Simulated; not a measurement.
Consider the following.

EuNi₅:
```
CELL_PARAMETERS angstrom
      4.92836     0.00000     0.00000
     -2.46418     4.26809     0.00000
      0.00000     0.00000     3.89891
ATOMIC_POSITIONS crystal
  Eu 0.00000 0.00000 0.00000
  Ni 0.00000 0.50000 0.50000
  Ni 0.50000 0.00000 0.50000
  Ni 0.50000 0.50000 0.50000
  Ni 0.33333 0.66667 0.00000
  Ni 0.66667 0.33333 0.00000
```
The run is spin-polarised.

This is the r²SCAN-relaxed structure.

**Question.** All from the unnamed program at the r²SCAN level (PAW), unless another level is named. Estimate the magnetic order.

**Answer.** ferrimagnetic.

Space group P6/mmm. The first step of the workflow began from a Materials Project structure, measured or hypothetical; the Crystallography Open Database files this formula in space group No. 191, but the cells were not matched. Its standing as an ambient phase is unchecked. Symmetry was held in the r²SCAN relaxation; whether a distortion lowers the energy is not shown. The final state is ferrimagnetic, with the Ni moments opposite to that of Eu, chosen from 2 collinear starts compared on coarse meshes (ties went to the first, and starts can fall back to one state), not a proven ground state. The 4f shell is in the valence, and the state reached may lie above the lowest one. Other orbital occupations within this spin state were not tried. No Hubbard U is applied. Spin–orbit coupling is left out wherever it is not named.

Potentials: the later of the program's two PAW sets.
